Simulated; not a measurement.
A run. Input:

Input:
```yaml
crystal:
  lattice:
    - [3.3240508776, 0.0, 0.0]
    - [-1.6620254388, 2.8787125035, 0.0]
    - [0.0, 0.0, 36.0]
  periodic: [true, true, false]
  atoms:
    - { symbol: F, position: [0.3333333333, 0.6666666667, 0.4328656882] }
    - { symbol: Sc, position: [0.6666666667, 0.3333333333, 0.4660150948] }
    - { symbol: N, position: [0.0, 0.0, 0.5] }
    - { symbol: Sc, position: [0.3333333333, 0.6666666667, 0.5339849052] }
    - { symbol: F, position: [0.6666666667, 0.3333333333, 0.5671343118] }
kpoints:
  mp_grid: { grid: [24, 24, 1] }
basis: { xc_grid: 2 }
hamiltonian:
  xc: pbe
  pseudopotentials: { kind: paw }
scf:
  occupations: { method: gaussian, width: 0.05 }
relax:
  f_tol: 0.005
  max_steps: 150
output:
  eigenvalues: true
  stress: true
  write_potential: true
  volumetric_format: []
```

Output (shortened):

```
WARN output.stress: scf.convergence.dr2_threshold = 2.5e-8 eV (the default of a walk held to its f_tol) is looser than the 5e-10 eV advised for a printed …
Pseudopotential: F, paw, valence charge 7
Pseudopotential: Sc, paw, valence charge 11
Pseudopotential: N, paw, valence charge 5
Functional definition: PBE
Crystal: 5 atoms, lattice volume = 344.484 Å³
Basis set: ecut = 420 eV, 6841 PW (Γ), exchange–correlation on 48×48×486 points (8 copies of the dense FFT grid, shifted against one another)
Bands: 26, of which v1, the nominal top of the filled ones, is band 21 counted from 1 (20 counted from 0)
Symmetry: 12 space group operations
Space group: P-3m1 (ITA 164), of the structure as read, at distance tolerance 7.0e-5 Å
k-points: 61 of 576
SCF iter   1: F=—  HF=-6280.979141 eV  |F-HF|=—  |Δ(HF+E_count)|=         —  Δρ=2.33e-3  dr2=1.87e-2  ethr=1.77e-3  ⟨swp⟩=9.2  Hψ=9258  notcnv=0
preconditioner: auto → LDOS
SCF iter   2: F=—  HF=-6280.984903 eV  |F-HF|=—  |Δ(HF+E_count)|=   5.76e-3  Δρ=3.26e-3  dr2=3.60e-2  ethr=4.57e-5  ⟨swp⟩=3.3  Hψ=4228  notcnv=0  defer=68
SCF iter   3: F=—  HF=-6280.977845 eV  |F-HF|=—  |Δ(HF+E_count)|=   7.06e-3  Δρ=7.76e-4  dr2=2.32e-3  ethr=4.57e-5  ⟨swp⟩=2.1  Hψ=2480  notcnv=0  defer=68
SCF iter   4: F=—  HF=-6280.977424 eV  |F-HF|=—  |Δ(HF+E_count)|=   4.21e-4  Δρ=2.17e-4  dr2=1.03e-4  ethr=5.65e-6  ⟨swp⟩=3.0  Hψ=2961  notcnv=0  defer=64
SCF iter   5: F=—  HF=-6280.977508 eV  |F-HF|=—  |Δ(HF+E_count)|=   8.42e-5  Δρ=3.69e-5  dr2=3.87e-6  ethr=2.50e-7  ⟨swp⟩=3.4  Hψ=3123  notcnv=0  defer=64
iter 6 did not close the SCF: its close was put off until two iterations running show no level that it waits for move by more than its bar …
SCF iter   6: F=-6280.977511 eV  HF=-6280.977511 eV  |F-HF|=2.01e-7  |Δ(HF+E_count)|=   3.07e-6  Δρ=1.11e-5  dr2=3.33e-7  ethr=1.52e-9  ⟨swp⟩=24.6  Hψ=18468  notcnv=0
SCF iter   7: F=-6280.977512 eV  HF=-6280.977511 eV  |F-HF|=4.84e-8  |Δ(HF+E_count)|=   2.60e-7  Δρ=4.35e-6  dr2=3.80e-8  ethr=8.12e-10  ⟨swp⟩=10.9  Hψ=13804  notcnv=0
SCF 1 converged in 7 iterations: F = -6280.977512 eV  dr2 = 3.80e-8
relax step   1: F+E_penalty+E_count = -6280.97751154 eV  Δ(F+E_penalty+E_count) = +0.000e0 eV  max|allowed force component| = 3.955e-1 eV/Å  Δτ_max = 0.0000 Å  (7 SCF iters, dr2 threshold 6.25e-7 eV, accepted)
Crystal: 5 atoms, lattice volume = 344.484 Å³
iter 1 solved again at ethr=1.78e-4 eV; its pass at ethr=3.10e-3 eV (dr2=7.28e-2 eV) is discarded
SCF iter   1: F=—  HF=-6281.007478 eV  |F-HF|=—  |Δ(HF+E_count)|=         —  Δρ=4.40e-3  dr2=7.35e-2  ethr=1.78e-4  ⟨swp⟩=3.0  Hψ=6961  notcnv=0  defer=70
preconditioner: auto → LDOS
SCF iter   2: F=—  HF=-6281.001525 eV  |F-HF|=—  |Δ(HF+E_count)|=   5.95e-3  Δρ=4.45e-3  dr2=6.93e-2  ethr=1.78e-4  ⟨swp⟩=4.3  Hψ=3563  notcnv=0  defer=72
SCF iter   3: F=—  HF=-6280.986466 eV  |F-HF|=—  |Δ(HF+E_count)|=   1.51e-2  Δρ=1.42e-3  dr2=7.68e-3  ethr=1.69e-4  ⟨swp⟩=2.5  Hψ=3126  notcnv=0  defer=68
SCF iter   4: F=—  HF=-6280.985169 eV  |F-HF|=—  |Δ(HF+E_count)|=   1.30e-3  Δρ=2.57e-4  dr2=1.29e-4  ethr=1.87e-5  ⟨swp⟩=2.9  Hψ=2676  notcnv=0  defer=68
SCF iter   5: F=—  HF=-6280.985227 eV  |F-HF|=—  |Δ(HF+E_count)|=   5.78e-5  Δρ=6.97e-5  dr2=1.34e-5  ethr=3.15e-7  ⟨swp⟩=3.2  Hψ=3142  notcnv=0  defer=68
iter 6 did not close the SCF: its close was put off until two iterations running show no level that it waits for move by more than its bar …
SCF iter   6: F=-6280.985249 eV  HF=-6280.985245 eV  |F-HF|=3.59e-6  |Δ(HF+E_count)|=   1.80e-5  Δρ=1.99e-5  dr2=1.14e-6  ethr=2.38e-8  ⟨swp⟩=26.6  Hψ=19641  notcnv=0
SCF iter   7: F=-6280.985249 eV  HF=-6280.985249 eV  |F-HF|=3.36e-7  |Δ(HF+E_count)|=   3.56e-6  Δρ=5.22e-6  dr2=7.24e-8  ethr=2.78e-9  ⟨swp⟩=13.2  Hψ=14920  notcnv=0
SCF 2 converged in 7 iterations: F = -6280.985249 eV  dr2 = 7.24e-8
relax step   2: F+E_penalty+E_count = -6280.98524913 eV  Δ(F+E_penalty+E_count) = -7.738e-3 eV  max|allowed force component| = 5.275e-1 eV/Å  Δτ_max = 0.1089 Å  (7 SCF iters, dr2 threshold 9.77e-6 eV, accepted)
Crystal: 5 atoms, lattice volume = 344.484 Å³
SCF iter   1: F=—  HF=-6281.009033 eV  |F-HF|=—  |Δ(HF+E_count)|=         —  Δρ=1.88e-3  dr2=1.17e-2  ethr=3.15e-4  ⟨swp⟩=3.9  Hψ=4092  notcnv=0  defer=67
preconditioner: auto → LDOS
SCF iter   2: F=—  HF=-6281.009288 eV  |F-HF|=—  |Δ(HF+E_count)|=   2.55e-4  Δρ=2.08e-3  dr2=1.63e-2  ethr=2.85e-5  ⟨swp⟩=3.2  Hψ=3828  notcnv=0  defer=68
SCF iter   3: F=—  HF=-6281.006397 eV  |F-HF|=—  |Δ(HF+E_count)|=   2.89e-3  Δρ=8.31e-4  dr2=2.68e-3  ethr=2.85e-5  ⟨swp⟩=2.7  Hψ=2459  notcnv=0  defer=68
SCF iter   4: F=—  HF=-6281.005880 eV  |F-HF|=—  |Δ(HF+E_count)|=   5.17e-4  Δρ=1.44e-4  dr2=6.98e-5  ethr=6.53e-6  ⟨swp⟩=3.0  Hψ=2531  notcnv=0  defer=68
SCF iter   5: F=-6281.005876 eV  HF=-6281.005878 eV  |F-HF|=1.79e-6  |Δ(HF+E_count)|=   2.25e-6  Δρ=3.66e-5  dr2=3.41e-6  ethr=4.24e-8  ⟨swp⟩=26.4  Hψ=21516  notcnv=0
SCF 3 converged in 5 iterations: F = -6281.005876 eV  dr2 = 3.41e-6
relax step   3: F+E_penalty+E_count = -6281.00587575 eV  Δ(F+E_penalty+E_count) = -2.063e-2 eV  max|allowed force component| = 4.715e-2 eV/Å  Δτ_max = 0.0408 Å  (5 SCF iters, dr2 threshold 1.74e-5 eV, accepted)
Crystal: 5 atoms, lattice volume = 344.484 Å³
SCF iter   1: F=—  HF=-6281.006016 eV  |F-HF|=—  |Δ(HF+E_count)|=         —  Δρ=8.75e-5  dr2=3.33e-5  ethr=3.03e-7  ⟨swp⟩=2.5  Hψ=3362  notcnv=0
preconditioner: auto → LDOS
SCF iter   2: F=—  HF=-6281.005979 eV  |F-HF|=—  |Δ(HF+E_count)|=   3.73e-5  Δρ=1.27e-4  dr2=5.07e-5  ethr=8.13e-8  ⟨swp⟩=3.0  Hψ=3496  notcnv=0
SCF iter   3: F=—  HF=-6281.005968 eV  |F-HF|=—  |Δ(HF+E_count)|=   1.06e-5  Δρ=3.65e-5  dr2=5.32e-6  ethr=8.13e-8  ⟨swp⟩=2.1  Hψ=2171  notcnv=0
SCF iter   4: F=—  HF=-6281.005968 eV  |F-HF|=—  |Δ(HF+E_count)|=   1.87e-7  Δρ=1.15e-5  dr2=2.77e-7  ethr=1.30e-8  ⟨swp⟩=3.0  Hψ=2554  notcnv=0
SCF iter   5: F=-6281.005968 eV  HF=-6281.005968 eV  |F-HF|=5.42e-8  |Δ(HF+E_count)|=   1.61e-7  Δρ=2.13e-6  dr2=9.64e-9  ethr=3.39e-10  ⟨swp⟩=18.7  Hψ=15830  notcnv=0
SCF 4 converged in 5 iterations: F = -6281.005968 eV  dr2 = 9.64e-9
relax step   4: F+E_penalty+E_count = -6281.00596842 eV  Δ(F+E_penalty+E_count) = -9.266e-5 eV  max|allowed force component| = 3.768e-3 eV/Å  Δτ_max = 0.0016 Å  (5 SCF iters, dr2 threshold 1.39e-7 eV, accepted)
Crystal: 5 atoms, lattice volume = 344.484 Å³
iter 1 solved again at ethr=2.23e-11 eV; its pass at ethr=3.10e-3 eV (dr2=9.15e-9 eV) is discarded
SCF iter   1: F=—  HF=-6281.006006 eV  |F-HF|=—  |Δ(HF+E_count)|=         —  Δρ=2.06e-6  dr2=9.16e-9  ethr=2.23e-11  ⟨swp⟩=1.0  Hψ=4636  notcnv=0
preconditioner: auto → LDOS
SCF iter   2: F=-6281.005968 eV  HF=-6281.005968 eV  |F-HF|=4.56e-9  |Δ(HF+E_count)|=   3.81e-5  Δρ=1.86e-6  dr2=8.97e-9  ethr=2.23e-11  ⟨swp⟩=13.4  Hψ=13915  notcnv=0
SCF 5 converged in 2 iterations: F = -6281.005968 eV  dr2 = 8.97e-9
relax step   5: F+E_penalty+E_count = -6281.00596842 eV  Δ(F+E_penalty+E_count) = +1.145e-9 eV  max|allowed force component| = 3.708e-3 eV/Å  Δτ_max = 0.0000 Å  (2 SCF iters, accepted)
WARN: The output density's exchange-correlation potential varies sharply where the density is thin …
the relaxation is at rest under the 12 symmetry operations that the run kept from its start: a minimum is not shown …
SCF converged after 2 iterations
Stability not checked: this state was not tested for a lower state beside it, because too few of the mixer's solves of this state at the end of the SCF gave a …
Free energy (F): -6281.005968 eV
Harris-Foulkes:  -6281.005968 eV  (|F-HF|=4.56e-9)
Internal energy: -6281.003887 eV  (E = F + TS)
E sigma→0 (E₀):  -6281.004928 eV
Entropy (-TS):   -0.002081 eV (-0.416 meV/atom)
Fermi energy:    -3.580098 eV
--- Per-component energies (eV) ---
  E_band       = -939.881000
  E_kinetic    = 1067.454230
  E_local      = -114995.326832  (includes V_loc(G=0)·N_el)
  E_nonlocal   = 353.729548
  E_hartree    = 56779.140904
  E_xc         = -431.267802
  E_vxc        = -543.109954  (∫ρ·V_xc dr)
  E_paw        = -2437.583638  (= ΣΔE_a)
  E_vpaw       = -380.916388  (= ΣTr[D̂ρ^β])
  E_aug_tail   = 0.004178  (compensation charges beyond the density's cutoff)
  E_ewald      = 53382.845524
  E_smearing   = -0.002081  (= −TS)
  E_closure    = 0.000000  (closes the sum)
  Σ components = -6281.005968   (vs F -6281.005968, Δ=0.00e0)
  [band-id]    e_kinetic+e_local+e_nonlocal+2·e_hartree+e_vxc+e_vpaw+e_augmentation_tail = -939.883409   (vs E_band -939.881000, Δ=-2.41e-3)
--- Forces (eV/Å), atoms counted from 1 ---
  atom   1  F      0.00000000     0.00000000     0.00314602
  atom   2  Sc     0.00000000     0.00000000    -0.00370786
  atom   3  N      0.00000000     0.00000000     0.00000000
  atom   4  Sc     0.00000000     0.00000000     0.00370786
  atom   5  F      0.00000000     0.00000000    -0.00314602
  max |Σ_I F_I| component: 1.85e-17 eV/Å
--- 2D stress c σ (N/m, compression-positive) ---
       -7.136201       0.000000       0.000000
        0.000000      -7.136201       0.000000
        0.000000       0.000000       0.000000
  P = ½ c Tr σ = -7.1362 N/m
--- Band table (eV; the first three rows and the last of 61) ---
  k-point 0: bands = ["-54.0034", "-53.9374", "-32.9685", "-32.6233", "-32.4920", "-32.4920", "-32.4410", "-32.4410", "-28.9615", "-28.9156", "-18.4407", "-11.1774", "-10.6921", "-10.6921", "-10.6080", "-10.5744", "-10.5744", "-7.8245", "-7.1812", "-7.1812", …
  k-point 1: bands = ["-54.0025", "-53.9370", "-32.9646", "-32.6301", "-32.4941", "-32.4922", "-32.4500", "-32.4414", "-28.9575", "-28.9134", "-18.4344", "-11.1637", "-10.7306", "-10.6900", "-10.5938", "-10.5749", "-10.5736", "-7.8126", "-7.2257", "-7.1911", …
  k-point 2: bands = ["-53.9998", "-53.9359", "-32.9530", "-32.6501", "-32.5001", "-32.4944", "-32.4742", "-32.4427", "-28.9461", "-28.9070", "-18.4156", "-11.1244", "-10.7892", "-10.6839", "-10.6471", "-10.5764", "-10.5294", "-7.7815", "-7.3482", "-7.2189", …
  k-point 60: bands = ["-53.9267", "-53.9267", "-32.8987", "-32.8987", "-32.7938", "-32.6115", "-32.5643", "-32.5643", "-28.7850", "-28.7850", "-17.9631", "-11.1170", "-11.1149", "-10.8657", "-10.8657", "-10.4935", "-10.4935", "-8.2937", "-8.2937", "-7.6364", …
  ° read free of the cell's end (the report's vacuum.weakly_bound_levels)
--- Relaxed structure (5 steps of the walk, 5 accepted, 0 SCFs on fresh bases) ---
  F+E_penalty+E_count = -6281.00596842 eV   max|allowed force component| = 3.708e-3 eV/Å
  cell:  # Å, volume = 344.4835 Å³
    - [3.3240508776152664, 0.0, 0.0]
    - [-1.6620254388076332, 2.878712503486779, 0.0]
    - [0.0, 0.0, 36.0]
  atoms:
    - { symbol: F, position: [0.33333333333333337, 0.6666666666666667, 0.4347670032961118] }
    - { symbol: Sc, position: [0.6666666666666667, 0.33333333333333337, 0.4666469446367174] }
    - { symbol: N, position: [0.0, 0.0, 0.5] }
    - { symbol: Sc, position: [0.33333333333333337, 0.6666666666666667, 0.5333530553632826] }
    - { symbol: F, position: [0.6666666666666667, 0.33333333333333337, 0.5652329967038883] }
```

Cost: about 2.4 core-minutes (a rough figure) on shared cores.

This run is a variant of the relaxed cell: strain +4 % along x, +4 % along y, atoms relaxed.

The layer was typed in or built on a layer type; whether it exists free-standing was not checked. The strained cell keeps its size and symmetry.

Potentials: the later of the program's two PAW sets.

The program is a plane-wave DFT code.
